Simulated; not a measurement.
Simulated powder pattern, Fe Kα, λ = 1.93735 Å (kinematic, ideal powder, no thermal factors, no anomalous dispersion; the 30 strongest lines at most, above 1 %, up to 2θ = 90°):

```csv
2θ (°),d (Å),I/Imax (%)
34.54,3.263,100
58.00,1.998,75
69.28,1.704,46
86.56,1.413,14
```

The pattern belongs to a structure relaxed with DFT-PBE with PAW potentials.

**Question.** Which compound is it?
(A) Re, diamond
(B) Co, hcp (Mg type)
(C) SiNi3, Cu3Au type
(D) Si, diamond

**Answer.** A, Re, diamond

**Question.** Give the lattice parameters.

**Answer.** a = 5.652 Å.

Space group Fd-3m (diamond). The start of the workflow was typed in or built on a structure type; neither database checked (COD, Materials Project) lists it. It is not the phase usual at ambient conditions (space group No. 194). The cell was relaxed with PBE under the symmetry of its start; its stability against distortions is not shown here. The run is not spin-polarised. Spin–orbit coupling is left out wherever it is not named.

Potentials: the earlier of the program's two PAW sets.
